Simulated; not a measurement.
**Vacancy hop by nudged elastic band: Ba₂Cd**

The input file (plane waves):

```yaml
crystal:
  lattice:
    - [0.0, 8.462192, 0.0]
    - [8.462192, 0.0, 0.0]
    - [4.231096, 4.231096, -15.054464]
  atoms:
    - { symbol: Cd, position: [0.00252713, -0.00212811, 0.00066472] }
    - { symbol: Ba, position: [0.18607393, 0.18699951, 0.13193793] }
    - { symbol: Ba, position: [0.31732807, 0.31770663, 0.36973889] }
    - { symbol: Cd, position: [-0.0006157, 0.00119722, 0.49778055] }
    - { symbol: Ba, position: [0.1846526, 0.18764652, 0.62775975] }
    - { symbol: Ba, position: [0.31339912, 0.31764057, 0.86991558] }
    - { symbol: Cd, position: [-0.00208158, 0.49856391, 0.00127646] }
    - { symbol: Ba, position: [0.18351576, 0.68695568, 0.1283605] }
    - { symbol: Cd, position: [-0.00127839, 0.50093572, 0.49879354] }
    - { symbol: Ba, position: [0.1833264, 0.68659818, 0.63198088] }
    - { symbol: Ba, position: [0.309746, 0.81583509, 0.87140942] }
    - { symbol: Cd, position: [0.50204656, 0.00164568, -0.00149586] }
    - { symbol: Ba, position: [0.68078593, 0.18399087, 0.13256303] }
    - { symbol: Ba, position: [0.81406745, 0.31567721, 0.37020888] }
    - { symbol: Cd, position: [0.5008784, -0.00142012, 0.5006787] }
    - { symbol: Ba, position: [0.68465756, 0.18763636, 0.63084076] }
    - { symbol: Ba, position: [0.81471847, 0.31577515, 0.87042749] }
    - { symbol: Cd, position: [0.50350766, 0.50046031, -0.00191119] }
    - { symbol: Ba, position: [0.68304966, 0.68015741, 0.13087734] }
    - { symbol: Ba, position: [0.81344373, 0.81457792, 0.37005072] }
    - { symbol: Cd, position: [0.49971181, 0.50445515, 0.4990841] }
    - { symbol: Ba, position: [0.68785715, 0.68900692, 0.63019188] }
    - { symbol: Ba, position: [0.81497904, 0.81683826, 0.86759464] }
kpoints:
  mp_grid: { grid: [2, 2, 1] }
magnetization:
  spin_polarized: false
scf:
  occupations: { method: fermi_dirac, width: 0.05 }
hamiltonian:
  pseudopotentials: { kind: paw }
  xc: pbe
basis:
  ecutwfc: 420
neb:
  images: 3
  relax_end_points: true
  climbing: true
  f_tol: 0.1
  max_iterations: 40
  order_check: false
  final_atoms:
    - { symbol: Cd, position: [0.00252713, -0.00212811, 0.00066472] }
    - { symbol: Ba, position: [0.18607393, 0.18699951, 0.13193793] }
    - { symbol: Ba, position: [0.31732807, 0.31770663, 0.36973889] }
    - { symbol: Cd, position: [-0.0006157, 0.00119722, 0.49778055] }
    - { symbol: Ba, position: [0.1846526, 0.18764652, 0.62775975] }
    - { symbol: Ba, position: [0.31339912, 0.31764057, 0.86991558] }
    - { symbol: Cd, position: [-0.00208158, 0.49856391, 0.00127646] }
    - { symbol: Ba, position: [0.18351576, 0.68695568, 0.1283605] }
    - { symbol: Cd, position: [-0.00127839, 0.50093572, 0.49879354] }
    - { symbol: Ba, position: [0.3172173, 0.81428361, 0.37065254] }
    - { symbol: Ba, position: [0.309746, 0.81583509, 0.87140942] }
    - { symbol: Cd, position: [0.50204656, 0.00164568, -0.00149586] }
    - { symbol: Ba, position: [0.68078593, 0.18399087, 0.13256303] }
    - { symbol: Ba, position: [0.81406745, 0.31567721, 0.37020888] }
    - { symbol: Cd, position: [0.5008784, -0.00142012, 0.5006787] }
    - { symbol: Ba, position: [0.68465756, 0.18763636, 0.63084076] }
    - { symbol: Ba, position: [0.81471847, 0.31577515, 0.87042749] }
    - { symbol: Cd, position: [0.50350766, 0.50046031, -0.00191119] }
    - { symbol: Ba, position: [0.68304966, 0.68015741, 0.13087734] }
    - { symbol: Ba, position: [0.81344373, 0.81457792, 0.37005072] }
    - { symbol: Cd, position: [0.49971181, 0.50445515, 0.4990841] }
    - { symbol: Ba, position: [0.68785715, 0.68900692, 0.63019188] }
    - { symbol: Ba, position: [0.81497904, 0.81683826, 0.86759464] }
```

The command:

```bash
dft run input.yaml --threads 4 --pin off --max-ram 8192MiB --backend cpu --events-out ev --progress --plain --runs-dir out
```

Origin of the cell: a database entry, scaled a little.

The cell is 2×2×2 cells of Ba2Cd with one Ba taken out; atom 10 (Ba) hops into the empty site, 3.93 Å away before the end points are relaxed. All atoms were shaken by about 0.02 Å first.

Output (shortened):

```
Warning: neb: disabling space-group detection — the band's intermediate images generally break the endpoint symmetry, so no spatial operation reduces the k-mesh or symmetrises the density, ex […]
Pseudopotentials: kind: paw
Pseudopotential: Cd, paw, valence charge 20, recommended cutoff 420 eV (normal), Cd.paw
Pseudopotential: Ba, paw, valence charge 10, recommended cutoff 420 eV (normal), Ba.paw
Functional definition: PBE
  exchange = pbe_x(kappa = kappa, mu = beta*pi^2/3)
  correlation = pbe_c(beta = beta)
parallel-image band execution: 2 concurrent image workers
NEB image 0
Crystal: 23 atoms, lattice volume = 1078.030 Å³
Basis set: ecut = 420 eV, 21011 PW (Γ), exchange–correlation on 120×120×240 points (8 copies of the dense FFT grid, shifted against one another)
Bands: 186, of which v1, the nominal top of the filled ones, is band 155 counted from 1 (154 counted from 0)
[… 6 lines left out …]
Initial density: superposition of atomic densities (neutral atoms: chi_scale 0, normalization atom), corrected by the library's trained network
Functional: x = pbe(κ = 0.804, μ = 0.219515), c = pbe(β = 0.066725)
SCF iter   1: F=—  HF=-155282.840219 eV  Δρ=2.54e-3  dr2=5.42e-1  defer=3
SCF iter   2: F=—  HF=-155282.782836 eV  Δρ=9.02e-4  dr2=2.28e-2  defer=6
SCF iter   3: F=—  HF=-155282.783162 eV  Δρ=6.83e-4  dr2=1.08e-2  defer=6
[… 4 lines left out …]
SCF iter   8: F=—  HF=-155282.781421 eV  Δρ=7.56e-6  dr2=9.68e-7  defer=6
SCF iter   9: F=—  HF=-155282.781421 eV  Δρ=4.21e-6  dr2=2.52e-7  defer=6
SCF iter  10: F=-155282.781421 eV  HF=-155282.781421 eV  Δρ=1.39e-6  dr2=4.84e-8
NEB iter   1: max|band force component| = 2.431e-1 eV/Å  barrier→ = 0.1732 eV  barrier← = 0.1737 eV  CI = image 2  Δτ_max = 0.0703 Å  (52 SCF iters)
NEB iter   2: max|band force component| = 1.326e-1 eV/Å  barrier→ = 0.1062 eV  barrier← = 0.1067 eV  CI = image 2  Δτ_max = 0.1392 Å  (24 SCF iters)
NEB iter   3: max|band force component| = 3.485e-2 eV/Å  barrier→ = 0.0557 eV  barrier← = 0.0561 eV  CI = image 2  Δτ_max = 0.0000 Å  (28 SCF iters)
--- NEB band (5 images, 3 band iterations, 104 SCF iterations, 155 more in tests of the images' electronic states and relaxations of end points) ---
  forward barrier  = 0.055665 eV
  backward barrier = 0.056135 eV
  lagrangian_above_aufbau_ev (what the smearing adds, to first order; not taken off the barriers): saddle image -0.134419 eV, end points -0.144423 and -0.143162 eV
  climbing image's point = of an order that was not read
  energies are F+E_penalty+E_count in eV, relative to image 0
  image     s (Å)  Δ vs image 0  max|band force component| (eV/Å)
      0    0.0000      0.000000                                 —
      1    0.7047      0.030932                          3.484e-2
  *   2    1.4091      0.055665                          2.770e-2
      3    2.1175      0.030063                          3.485e-2
      4    2.8264     -0.000470                                 —
```

The converged band:

```
image  path over all atoms (Å)  ΔF (eV)  Ba x     y  z (Å)
    0                     0.00    0.000  8.46  4.22  -8.88
    1                     0.70    0.031  8.47  4.22  -8.23
    2                     1.41    0.056  8.47  4.23  -7.52
    3                     2.12    0.030  8.47  4.23  -6.81
    4                     2.83    0.000  8.46  4.22  -6.17
```

Highest image (2), forces in eV/Å:

```xyz
23
Lattice="0.000 8.462 0.000 8.462 0.000 0.000 4.231 4.231 -15.054" Properties=species:S:1:pos:R:3:forces:R:3 pbc="T T T" image=2
Cd    0.027   -0.023    0.003    0.003   -0.002   -0.001
Ba    2.082    2.168   -2.013   -0.005    0.000    0.011
Ba    4.210    4.230   -5.524    0.005    0.007   -0.017
Cd    2.491    1.754   -7.527    0.006   -0.018   -0.001
Ba    4.276    4.221   -9.530   -0.001    0.003    0.019
Ba    6.398    6.288  -13.038    0.002    0.000   -0.011
Cd    4.214   -0.027   -0.126   -0.003   -0.003   -0.015
Ba    6.408    2.167   -1.989   -0.001   -0.002    0.000
Cd    5.992    1.751   -7.483   -0.006   -0.007    0.005
Ba    8.474    4.234   -7.521   -0.015   -0.019    0.000
Ba   10.528    6.287  -13.060    0.004    0.003   -0.001
Cd    0.030    4.251    0.128    0.001    0.001    0.017
Ba    2.086    6.307   -2.006    0.001    0.001    0.010
Ba    4.215    8.435   -5.176    0.005    0.006   -0.022
Cd    2.478    6.699   -7.572    0.019    0.018   -0.007
Ba    4.253    8.475   -9.880   -0.002   -0.002    0.028
Ba    6.389   10.610  -13.046    0.001    0.001   -0.013
Cd    4.218    4.248    0.003   -0.002    0.003   -0.001
Ba    6.409    6.303   -2.013    0.000   -0.005    0.011
Ba    8.472    8.431   -5.524    0.006    0.005   -0.017
Cd    5.996    6.712   -7.527   -0.019    0.007   -0.001
Ba    8.462    8.497   -9.530    0.002    0.000    0.019
Ba   10.529   10.618  -13.038   -0.001    0.002   -0.011
```

Barrier of this path: 0.06 eV forwards, 0.06 eV backwards, after 3 band iterations.

Caveats: the k mesh is coarse if the cell is a metal; a small cell with a neutral vacancy and no spin, whose shape can make like sites unlike; the cell is held at a rescaled volume, and strain moves barriers; the hop was drawn among near neighbours and need not be the easiest path; few images and a loose tolerance, and neither the top nor the ends were tested for their order.

It ran for 11 min on 4 threads of Arm Neoverse V1, with other jobs on the host, peak memory 5.1 GiB, from the program's own first density.
